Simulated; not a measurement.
BaClF:
```
CELL_PARAMETERS angstrom
      4.40473     0.00000     0.00000
      0.00000     4.40473     0.00000
      0.00000     0.00000     7.24070
ATOMIC_POSITIONS crystal
  Ba 0.00000 0.50000 0.79609
  Ba 0.50000 0.00000 0.20391
  Cl 0.50000 0.00000 0.64950
  Cl 0.00000 0.50000 0.35050
  F  0.00000 0.00000 0.00000
  F  0.50000 0.50000 0.00000
```

Relaxed with r²SCAN.

Map the electron localisation function on the plane through (0.000, 0.500, 0.796) spanned by u = [1, 0, 0] and v = [0, 0, 1] in lattice vectors, from r²SCAN in a plane-wave PAW code.

x is the fraction of u, y of v (the angle between them is 90°; rows are the nearest grid lines); atoms in the plane: Ba at (0.00, 0.00), Cl at (0.00, 0.55), F at (0.50, 0.20).
```
y \ x   0.000  0.0909  0.182  0.273  0.364  0.455  0.545  0.636  0.727  0.818  0.909   1.00
------  -----  ------  -----  -----  -----  -----  -----  -----  -----  -----  -----  -----
1.00    0.000   0.183  0.875  0.710  0.050  0.027  0.027  0.050  0.710  0.875  0.183  0.000
0.917   0.711   0.842  0.879  0.578  0.037  0.010  0.010  0.037  0.578  0.879  0.842  0.711
0.833   0.654   0.567  0.279  0.041  0.010  0.010  0.010  0.010  0.041  0.279  0.567  0.654
0.778   0.067   0.055  0.032  0.015  0.008  0.008  0.008  0.008  0.015  0.032  0.055  0.067
0.694   0.853   0.824  0.700  0.363  0.046  0.008  0.008  0.046  0.363  0.700  0.824  0.853
0.611   0.713   0.833  0.862  0.731  0.310  0.018  0.018  0.310  0.731  0.862  0.833  0.713
0.528   0.329   0.742  0.874  0.771  0.330  0.019  0.019  0.330  0.771  0.874  0.742  0.329
0.472   0.837   0.868  0.850  0.656  0.124  0.012  0.012  0.124  0.656  0.850  0.868  0.837
0.389   0.764   0.717  0.431  0.052  0.025  0.071  0.071  0.025  0.052  0.431  0.717  0.764
0.306   0.050   0.031  0.018  0.136  0.589  0.763  0.763  0.589  0.136  0.018  0.031  0.050
0.222   0.091   0.043  0.032  0.480  0.811  0.611  0.611  0.811  0.480  0.032  0.043  0.091
0.167   0.793   0.647  0.094  0.235  0.802  0.718  0.718  0.802  0.235  0.094  0.647  0.793
0.0833  0.749   0.851  0.837  0.141  0.210  0.650  0.650  0.210  0.141  0.837  0.851  0.749
0.000   0.000   0.183  0.875  0.710  0.050  0.027  0.027  0.050  0.710  0.875  0.183  0.000
```

The density is the valence pseudo-density with augmentation charge, so density and ELF within about 1 Å of a nucleus are not all-electron values.

Space group P4/nmm. The first step of the workflow began from a Materials Project structure, measured or hypothetical; the Crystallography Open Database files this formula in space group No. 129, but the cells were not matched. Its standing as an ambient phase is unchecked. The r²SCAN relaxation kept the symmetry of its start; its stability against distortions is not shown here. Scalar-relativistic: spin–orbit coupling is off unless named, which matters more the heavier the elements.

Potentials: the later of the program's two PAW sets.
